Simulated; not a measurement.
Method: DFT LDA, scalar-relativistic, plane waves, PAW.

Settings: cutoff 420 eV, Γ-centred mesh 18×18×18 on the computed 4-atom cell, Gaussian smearing of 0.10 eV; no spin polarisation.

Structure with the computed forces (eV/Å) in the last three columns:

```xyz
4
Lattice="1.5566 0.8987 9.1048 -1.5566 0.8987 9.1048 0.0000 -1.7974 9.1048" Properties=species:S:1:pos:R:3:forces:R:3 pbc="T T T" pressure_GPa=-5.63
Cd    0.0000    0.0000    0.0000    0.0000    0.0000    0.0000
Ag    0.0000    0.0000   20.1979    0.0000    0.0000    1.6750
Ag    0.0000    0.0000   13.6572    0.0000    0.0000    0.0000
Ag    0.0000    0.0000    7.1166    0.0000    0.0000   -1.6750
```

Stress tensor (GPa, compression positive):

```
-7.38  0.00  0.00
 0.00 -7.38  0.00
 0.00  0.00 -2.12
```

Timing: the LDA single point behind this (4 atoms in its input) needed 1.7 min of wall time on one thread (processor not recorded). The program was a development build.
